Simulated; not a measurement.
**A decomposition energy, worked out: AlRh2**

The calculation used DFT PBE, scalar-relativistic, plane waves, PAW. All cells share a 420 eV cutoff and Γ-centred k meshes spaced at most about 0.3 Å⁻¹ (about 0.25 or finer for metals, 2π included). No spin polarisation.

The zero of energy is the elements' standard structures at the same level; no fitted shifts are applied.

All energies are static (0 K, no zero-point motion).

A trial structure of AlRh2 (reached from: NbB2 type (P6/mmm); relaxed: space group P6/mmm (No. 191), a = 4.297 Å, c = 2.741 Å) has a formation energy of -0.349 eV/atom. At its composition the lowest mixture among the elements and 4 reference phases computed alike (others may be missing) consists of these:

```json
{"phase": "Rh (solid)", "source": "element", "ΔE_f (eV/atom)": "-0.001"}
{"phase": "AlRh (Pm-3m)", "source": "Materials Project", "ΔE_f (eV/atom)": "-1.076"}
```

The lowest database cell of Rh (-0.001) lies slightly below the reference, hence the non-zero entry.

Question: Write the balanced decomposition and find its energy per atom, per formula unit and per mole of formula units.

Answer: Balancing Al and Rh gives AlRh2 → Rh + AlRh. The left side holds 3 atoms, and the products take 1/3 (Rh) and 2/3 (AlRh) of them. The mixture therefore lies at 1/3 × (-0.001) + 2/3 × (-1.076) = -0.718 eV/atom. The reaction energy is -0.718 − (-0.349) = -0.369 eV/atom. Times 3 atoms that is -1.107 eV per AlRh2, and times 96.485 it is -107 kJ per mole of AlRh2. Decomposition is downhill, so the trial structure is unstable against this mixture.
